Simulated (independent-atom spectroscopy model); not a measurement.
Line intensities are computed for a thin foil, without absorption or detector efficiency. Only a fixed set of main lines is modelled (Kα, Kβ; from Sc Lℓ, Lη, Lα, Lβ1-4,6,15, Lγ1-3; from Gd Mα and Mβ, which are rough), and Siegbahn partners within 80 eV are merged at their weighted mean. Lines under 0.5 % are left out. Conditions: 60 keV beam, spectrum up to 10 keV.

Q: Which composition gives this spectrum?

```csv
energy (keV),relative intensity
0.525,69.2
1.204,2.9
1.245,1.1
1.379,64.4
1.419,27.5
1.490,3.7
4.453,4.0
4.929,1.2
5.031,100.0
5.489,43.4
5.497,6.5
5.593,9.8
5.660,0.90
5.851,16.4
6.327,7.3
6.610,3.8
```

In this model the signal per atom, relative to the largest, is 0.538 for the peak at 0.525, 1.00 for the peak at 1.379, 0.777 for the peak at 5.031.

A. Pr₂Se₂O₃
B. Pr₄Se₃O₄
C. Pr₂Se₂O
D. Pr₂SeO₂

A: D. Assignments: 0.525 O Kα1,2, 1.204 Se Lℓ, 1.245 Se Lη, 1.379 Se Lα1,2, 1.419 Se Lβ1, 1.490 Se Lβ3,4, 4.453 Pr Lℓ, 4.929 Pr Lη, 5.031 Pr Lα1,2, 5.489 Pr Lβ1, 5.497 Pr Lβ4, 5.593 Pr Lβ3, 5.660 Pr Lβ6, 5.851 Pr Lβ2,15, 6.327 Pr Lγ1, 6.610 Pr Lγ2,3. Intensity over signal per atom gives O 69.2/0.538 ≈ 130, Se 64.4/1.00 ≈ 64, Pr 100.0/0.777 ≈ 130, in the ratio 2 : 1 : 2.
